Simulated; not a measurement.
Ga$_{2}$PN (P3m1), relaxed and computed with several functionals (plane waves, PAW).

| functional | a (Å) | c (Å) | V (Å³/atom) | ΔH_f (eV/atom) | B₀ by P(V) fit (GPa) |
|---|---|---|---|---|---|
| r²SCAN | 3.514 | 5.833 | 15.60 | -0.28 | 115 |
| PBEsol | 3.503 | 5.843 | 15.52 | -0.22 | 111 |
| PBE | 3.553 | 5.902 | 16.13 | -0.17 | 99.6 |

Typed or built starts, not in the databases checked: Ga2PN, P3m1 (Ga on 1a, Ga on 1c, P on 1a, N on 1c). All cells were relaxed under the symmetry of their starts (and spin orders); stability against distortions was not tested throughout. Scalar-relativistic: spin–orbit coupling is off unless named, which matters more the heavier the elements.

Potentials: the later of the program's two PAW sets.

The program is a plane-wave DFT code.

Formation energies count from the lowest solids of the elements computed at the same level, not from gases.
